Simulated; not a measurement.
**ISi as a free-standing sheet: computed properties**

ISi:
```
ISi
1.0
    4.01966     0.00000     0.00000
   -2.00983     3.48112     0.00000
    0.00000     0.00000    38.00000
Si I
2 2
Direct
  0.33333   0.66667   0.49098
  0.66667   0.33333   0.50902
  0.33333   0.66667   0.42629
  0.66667   0.33333   0.57371
```
Free-standing layer in the xy plane with vacuum along z and no interaction between images.

Method: DFT-r²SCAN+D4 with PAW potentials. Lattice and atoms are relaxed at this level; other levels are named.

### Structure

```
Quantity                                    Result
-------------------------------------  -----------
In-plane lattice                       a = 4.020 Å
Distance between the outermost nuclei       5.60 Å
```

### Electronic structure

```
Property                                                                                        Value
--------------------------------------------------------------------  -------------------------------
Band gap                                                                             0.97 eV (direct)
Valence-band maximum                                                                             at Γ
Conduction-band minimum                                                                          at Γ
Ionisation potential (Kohn–Sham)                                                              4.84 eV
Electron affinity (Kohn–Sham)                                                                 3.87 eV
Electron effective mass, in the valley at Γ                                                   0.14 mₑ
Hole effective mass, in the valley at Γ                               band 1: 1.3 mₑ; band 2: 0.19 mₑ
Electron effective mass with spin–orbit coupling, in the valley at Γ                          0.13 mₑ
Hole effective mass with spin–orbit coupling, in the valley at Γ                              0.31 mₑ
Gap with spin–orbit coupling                                                                  0.70 eV
HSE06 gap on the r²SCAN+D4 cell                                                               1.42 eV
HSE06 ionisation potential                                                                    5.17 eV
```

Space group P-3m1 (capped honeycomb (chair)-type). The layer was typed in or built on a layer type; whether it exists free-standing was not checked. Symmetry was held in the r²SCAN+D4 relaxation; its stability against distortions is not shown here. Spin–orbit coupling is left out wherever it is not named.

Potentials: the later of the program's two PAW sets.
